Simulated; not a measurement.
**Ba3Ca: distorted cells**

The calculation used DFT PBE, scalar-relativistic, plane waves, PAW.

Cutoff 420 eV; k points 10×10×10 on the computed 4-atom cell (Γ-centred); Gaussian smearing, width 0.10 eV; no spin polarisation.

Reference cell:

```
CELL_PARAMETERS angstrom
-3.07788 3.07788 6.39761
3.07788 -3.07788 6.39761
3.07788 3.07788 -6.39761
ATOMIC_POSITIONS crystal
Ba 0.75000 0.25000 0.50000
Ba 0.25000 0.75000 0.50000
Ba 0.50000 0.50000 0.00000
Ca 0.00000 0.00000 0.00000
```

Each variant moves atoms of this cell by the vectors given, if any (Å), and then applies a symmetric strain (tensor components, Cartesian axes). The reference cell isn't relaxed at this level. Energies are per atom at zero smearing, counted from the lowest variant. Pressure is positive in compression.

1. strain (xx yy zz yz xz xy, %) 6.01 6.01 -2.99 0.00 0.00 0.00
2. strain (xx yy zz yz xz xy, %) 0.83 0.83 -0.67 0.00 0.00 0.00
3. strain (xx yy zz yz xz xy, %) 0.70 0.70 2.20 0.00 0.00 0.00

| result | ΔE (meV/atom) | P (GPa) |
| --- | --- | --- |
| A | 6.5 | -0.68 |
| B | 23.7 | -1.03 |
| C | 0.0 | -0.47 |

(1) Which variant gave which result?

Results:

(1) A is 3, B is 1, C is 2. The pressure falls as the cell grows: from the smallest volume to the largest the variants are 2, 3, 1.

Cost: 3 timed runs behind this (PBE single point; inputs of 4 atoms) needed 19 to 22 s of wall time each, on one thread (processor not recorded). Launch command: `dft run input.yaml --threads 1 --pin off --max-ram 1331MiB --backend cpu --events-out ev --progress --plain --runs-dir out`. The program was a development build.
